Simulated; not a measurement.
NaInSe2 (space group R-3m)

```yaml
crystal:
  lattice:
    - [1.98533, 1.14623, 6.96547]
    - [-1.98533, 1.14623, 6.96547]
    - [0.00000, -2.29246, 6.96547]
  atoms:
    - { symbol: Na, position: [0.50000, 0.50000, 0.50000] }
    - { symbol: In, position: [0.00000, 0.00000, 0.00000] }
    - { symbol: Se, position: [0.74032, 0.74032, 0.74032] }
    - { symbol: Se, position: [0.25968, 0.25968, 0.25968] }
```

The slice is a (0001) plane (indices of the conventional cell) through the point (0.740, 0.740, 0.740) (fractional), spanned by u = [1 0 -1] and v = [-1 2 -1] in vectors of this cell: u (3.97 Å) and v (6.88 Å, at 90° to u). It covers one period; positions are fractions (u, v).

Computed with PBEsol (plane waves to 420 eV, PAW, scalar-relativistic). k mesh 10×10×10. Near the nuclei the fields are pseudised (PAW); where an atom keeps semicore shells as valence, they peak there. NaInSe2 was relaxed with its symmetry unable to fall.

Problem. Sketch the electrostatic potential energy of an electron, from the cell's mean on this plane as a map.

Solution. 
```
|xxxxxxxxxx227799999999997722xxxxxxxx|
|xxxxxxxxxx447799999999997744xxxxxxxx|
|xxxxxxxx0066889999999999886600xxxxxx|
|xxxxxx00557799999999999999775500xxxx|
|001133557799999999999999999977553311|
|666677888899999999999999999988887766|
|778888889999999999999999999999888888|
|888888889999999999999999999999888888|
|777788889999999988888899999999888877|
|777777888888887766666677888888887777|
|777777888877553311001133557788887777|
|77777788775500xxxxxxxxxx005577887777|
|888888775500xxxxxxxxxxxxxx0055778888|
|8888887744xxxxxxxxxxxxxxxxxx44778888|
|9999887722xxxxxxxxxxxxxxxxxx22778899|
|9999886611xxxxxxxxxxxxxxxxxx11668899|
|9999997722xxxxxxxxxxxxxxxxxx22779999|
|9999997744xxxxxxxxxxxxxxxxxx44779999|
|999999886600xxxxxxxxxxxxxx0066889999|
|99999999775500xxxxxxxxxx005577999999|
|999999999977553311001133557799999999|
|999999999988887766666677888899999999|
|999999999999888888778888889999999999|
|999999999999888888888888889999999999|
|888899999999888877777788889999999988|
|666677888888887777777777888888887766|
|001133557788887777777777888877553311|
|xxxxxx00557788777777777788775500xxxx|
|xxxxxxxx0055778888888888775500xxxxxx|
|xxxxxxxxxx447788888888887744xxxxxxxx|
|xxxxxxxxxx227788999999887722xxxxxxxx|
|xxxxxxxxxx116688999999886611xxxxxxxx|
```
Scale: ten equal steps from -2.00 (start of '0') to 6.21 (end of '9'), in the order '0123456789'. Values: electrostatic potential energy of an electron, from the cell's mean, in eV. The map has 18 points along u (two characters each, u = 0 at the left) and 32 along v (v = 0 in the bottom row). Points within 1 Å of a nucleus are blanked (x), as the pseudised field means little there. Values under -2 eV are set to -2. The zero, the cell's mean, hangs on the PAW cores.
